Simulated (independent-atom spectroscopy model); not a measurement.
X-ray reflectivity of Ta / Si

Model calculation of the specular X-ray reflectivity by Parratt recursion with Névot-Croce roughness and Henke factors; no beam divergence or background; θ is the grazing angle of incidence, not 2θ. Photon energy 6930.3 eV; layers from the top.

| layer | density (g/cm³) | thickness (nm) | roughness of its top (nm) |
| --- | --- | --- | --- |
| Ta | 15.23 | 7.12 | 0.94 |
| Si | 2.33 | substrate | 0.74 |

(θ (°), log₁₀ R): (0.100, -0.02), (0.150, -0.03), (0.200, -0.04), (0.250, -0.05), (0.300, -0.07), (0.350, -0.10), (0.400, -0.14), (0.450, -0.19), (0.500, -0.25), (0.550, -0.35), (0.600, -0.48), (0.650, -0.66), (0.700, -0.90), (0.750, -1.22), (0.800, -1.64), (0.850, -2.23), (0.900, -3.22), (0.950, -3.25), (1.000, -2.68), (1.050, -2.47), (1.100, -2.41), (1.150, -2.43), (1.200, -2.52), (1.250, -2.65), (1.300, -2.84), (1.350, -3.09), (1.400, -3.41), (1.450, -3.84), (1.500, -4.47), (1.550, -5.20), (1.600, -4.69), (1.650, -4.34), (1.700, -4.18), (1.750, -4.13), (1.800, -4.15), (1.850, -4.22), (1.900, -4.34), (1.950, -4.50), (2.000, -4.70), (2.050, -4.94), (2.100, -5.23), (2.150, -5.54), (2.200, -5.82), (2.250, -5.95), (2.300, -5.94), (2.350, -5.89), (2.400, -5.88), (2.450, -5.91), (2.500, -5.97), (2.550, -6.07)

The reflectivity stays below one half from 0.55° on. Away from its ends the grid shows 3 minima deeper than 0.02 in log₁₀ R, and log₁₀ R is -6.1 at 2.55°.
